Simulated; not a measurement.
Relaxed-ion elastic tensor of GaAs in space group P6_3mc (No. 186; Ga on 2b, As on 2b, Ga on 2a, As on 2a) in GPa (Voigt order), PBEsol (plane waves, PAW); density 5.31 g/cm³, 22.63 Å³ per atom.

```csv
,1,2,3,4,5,6
1,132,44.7,30.6,0.0,0.0,0.0
2,44.7,132,30.6,0.0,0.0,0.0
3,30.6,30.6,149,0.0,0.0,0.0
4,0.0,0.0,0.0,36.3,0.0,0.0
5,0.0,0.0,0.0,0.0,36.3,0.0
6,0.0,0.0,0.0,0.0,0.0,43.7
```

Question: Is the crystal mechanically stable?

Answer: Yes: the smallest eigenvalue of C is 36.3 GPa.

Question: Work out the Voigt, Reuss and Hill averages.

Answer: K_V = 69.4, K_R = 69.4, K_H = 69.4; G_V = 43.7, G_R = 42.4, G_H = 43.0 GPa.

Question: Give Young's modulus, Poisson's ratio, Pugh's ratio and the universal anisotropy index.

Answer: E = 9KG/(3K + G) = 107 GPa; ν = 0.24; K/G = 1.61 (brittle by the Pugh limit of 1.75); A_U = 5G_V/G_R + K_V/K_R − 6 = 0.15.

Question: Estimate the sound speeds and the Debye temperature.

Answer: v_l = √((K + 4G/3)/ρ) = 4890 m/s, v_t = √(G/ρ) = 2850 m/s, mean 3160 m/s; Θ = (h/k)(3n/4πV)^(1/3) v_m = 333 K.

Question: Solve the Christoffel equation for the three sound speeds along x, y, z.

Answer: Eigenvalues of C_ijkl n_j n_l equal ρv² (piezoelectric stiffening left out). In km/s, slowest first: x 2.62, 2.87, 4.99; y 2.62, 2.87, 4.99; z 2.62, 2.62, 5.29.

Question: How much does each axis shrink under pressure?

Answer: Linear compressibilities β_i = Σ_j S_ij (j = 1 to 3): x 4.8, y 4.8, z 4.7 per TPa.

The start of the workflow was typed in or built on a structure type; the Crystallography Open Database copy checked does not list it. It is not the phase usual at ambient conditions (space group No. 216). The cell was relaxed with PBEsol under the symmetry of its start; of distortions, only those at the zone centre were tested.

Potentials: the later of the program's two PAW sets.
